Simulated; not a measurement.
A starting guess for Cd:

```yaml
crystal:
  lattice:
    - [2.98000, 0.00000, 0.00000]
    - [-1.49000, 2.58076, 0.00000]
    - [0.00000, 0.00000, 5.62028]
  atoms:
    - { symbol: Cd, position: [0.33333, 0.66667, 0.75000] }
    - { symbol: Cd, position: [0.66667, 0.33333, 0.25000] }
```

Problem. What pressure does PBEsol (plane waves, PAW) find here?

Solution. -1.7 GPa.

Problem. Cell and atoms are relaxed under the start's symmetry. What changes?

Solution. The volume shrinks by 3.3 % and the energy changes by -4 meV/atom; space group P6_3/mmc. Structure at the end of this first relaxation, on a coarse k-mesh:
```yaml
crystal:
  lattice:
    - [2.96227, 0.00000, 0.00000]
    - [-1.48114, 2.56540, 0.00000]
    - [0.00000, 0.00000, 5.49783]
  atoms:
    - { symbol: Cd, position: [0.33333, 0.66667, 0.75000] }
    - { symbol: Cd, position: [0.66667, 0.33333, 0.25000] }
```

The cell was relaxed with PBEsol under the symmetry of its start.

Potentials: the later of the program's two PAW sets.
